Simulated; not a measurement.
ScB2 (MoSi2 or CaC2 type), relaxed and computed with several functionals (plane waves, PAW).

| functional | a (Å) | c (Å) | V (Å³/atom) | ΔH_f (eV/atom) | B₀ by P(V) fit (GPa) |
|---|---|---|---|---|---|
| PBEsol | 2.659 | 8.555 | 10.08 | 0.38 | 149 |
| PBE | (withheld) | (withheld) | (withheld) | (withheld) | (withheld) |
| r²SCAN | 2.687 | 8.605 | 10.35 | 0.46 | 142 |

Task: Some entries are withheld; supply them.

Result: 
- PBE, a (Å): 2.689
- PBE, c (Å): 8.607
- PBE, V (Å³/atom): 10.37
- PBE, ΔH_f (eV/atom): 0.45
- PBE, B₀ by P(V) fit (GPa): 140

Constructed cells (a structure type filled with these elements, in neither database checked): ScB2, MoSi2 or CaC2 type. Unstable at this level: ScB2, MoSi2 or CaC2 type with PBEsol. All cells were relaxed under the symmetry of their starts (and spin orders); stability against distortions was not tested throughout. Named crystals with no word on spin ran without spin polarisation.

Potentials: the earlier of the program's two PAW sets. The files were generated under PBE; for other functionals the program regenerates the frozen cores, and for LDA and PBEsol the local potential too.

The program is a plane-wave DFT code.

Formation energies count from the lowest solids of the elements computed at the same level, not from gases.
